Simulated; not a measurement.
An input:

Input:
```yaml
crystal:
  lattice:
    - [0.0, 2.0069868525, 2.0069868525]
    - [2.0069868525, 0.0, 2.0069868525]
    - [2.0069868525, 2.0069868525, 0.0]
  atoms:
    - { symbol: Al, position: [0.0, 0.0, 0.0] }
kpoints:
  mp_grid: { grid: [17, 17, 17] }
  band_path:
    path:
      - [[0.0, 0.0, 0.0], [0.5, 0.0, 0.5], [0.625, 0.25, 0.625]]  # Γ-X-U
      - [[0.375, 0.375, 0.75], [0.0, 0.0, 0.0], [0.5, 0.5, 0.5], [0.5, 0.25, 0.75], [0.5, 0.0, 0.5]]  # K-Γ-L-W-X
    npoints: 18
basis: { xc_grid: 2 }
hamiltonian:
  xc: pbesol
  pseudopotentials: { paw: { folder: ./paw }, kind: paw }
scf:
  n_extra_bands: 8
  convergence: { dr2_threshold: 0.0000000001 }
  occupations: { method: gaussian, width: 0.1 }
checkpoint: { write: metal.run }
output:
  forces: true
  stress: true
  eigenvalues: true
  cutoff_correction: 700 eV
  dos:
    e_range: [-15.0, 12.0]
    de: 0.05
    nscf_kmesh: { grid: [27, 27, 27] }
    projected: { site_lists: { cell: [Al] } }
```

Task: How many symmetry operations and irreducible k-points will the run report?

Result: 48 operations, 165 of 4913 k-points.

Task: With a cutoff of 420 eV, how many plane waves at Γ?

Result: 331.

It took around 5 core-seconds (rough) on shared server cores.

Space group Fm-3m (fcc (Cu type)). Symmetry was held in the PBEsol relaxation.

Potentials: the earlier of the program's two PAW sets. The files were generated under PBE; for other functionals the program regenerates the frozen cores, and for LDA and PBEsol the local potential too.

The program is a plane-wave DFT code.
